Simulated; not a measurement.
## AcAs (zincblende structure): a workflow

Computed with an electronic-structure code (plane waves, PAW, 600 eV cutoff): PBEsol, scalar-relativistic, no spin polarisation, 6×6×6 k-mesh, Gaussian smearing of 0.05 eV. The datasets are the program's generated set soft_2.

This is a trial structure made by placing the elements on a prototype's sites, so it needn't be the stable form.

The first cell:

```
Ac As
1.0
     0.00000    3.71231    3.71231
     3.71231    0.00000    3.71231
     3.71231    3.71231    0.00000
Ac As
1 1
Direct
  0.00000 0.00000 0.00000
  0.25000 0.25000 0.25000
```

The first steps of the search for zero pressure:

```csv
run,level,k-mesh,kind,V (Å³/atom),P (GPa),gap on the mesh (eV)
1,PBEsol,4×4×4,fixed cell,51.16,-5.4,0.85
2,PBEsol,4×4×4,fixed cell,49.31,-4.7,0.89
```

Q: At which volume does PBEsol reach zero pressure?

A: 42.11 Å³/atom, about 17.7 % under the start.

The steps that followed:

```csv
run,level,k-mesh,kind,V (Å³/atom),P (GPa),E − E(final) (meV/atom),gap on the mesh (eV)
3,PBEsol,4×4×4,fixed cell,46.84,-3.5,–,0.93
4,PBEsol,4×4×4,fixed cell,44.50,-2.0,–,0.96
5,PBEsol,4×4×4,fixed cell,42.28,-0.2,–,0.99
6,PBEsol,6×6×6,fixed cell,42.28,-0.1,0.0,0.99
7,PBEsol,6×6×6,fixed cell,42.11,0.1,0.0,0.99
```

Cell and atoms are those of this level's equilibrium.

The final structure (symmetry read at 0.01 Å). It takes space group F-43m (No. 216, cubic). The conventional cell has a = 6.958 Å, b = 6.958 Å, c = 6.958 Å, α = 90.00°, β = 90.00°, γ = 90.00°. Around Ac (site symmetry -43m) lie 4 As at 3.01 Å. Around As (site symmetry -43m) lie 4 Ac at 3.01 Å. (Neighbours are counted to 15 % beyond the shortest distance.)

| atom | site | symmetry | x | y | z |
| --- | --- | --- | --- | --- | --- |
| Ac | 4a | -43m | 0.0000 | 0.0000 | 0.0000 |
| As | 4d | -43m | 0.2500 | 0.2500 | 0.7500 |

- At the final geometry the gap, band path included, is 0.99 eV.
- The equation of state gives B0 = 41 GPa and B0′ = 3.9.
- The elastic tensor is positive definite (smallest eigenvalue 1.9 GPa).
- Against the elements' standard states, run alike and uncorrected, the formation energy is -0.93 eV/atom.
- The runs in the table took roughly 1 core-minutes.

**What lies behind the numbers.**

Formal charges Ac³⁺, As³⁻ balance and leave closed shells on every ion, so a band insulator is expected, and the gap is 0.99 eV.

Within 0.6 eV of the edges the projected states are 70 % As 4p at the top of the valence band and 81 % Ac 6d at the bottom of the conduction band. The valence edge mixes anion p with metal states, so the bond is partly covalent and the gap isn't a plain transfer from As to Ac.

Kohn–Sham gaps of semilocal functionals lie under measured ones, often by a third or more. Scalar-relativistic only: spin–orbit splittings of the heavy atoms' levels are missing.
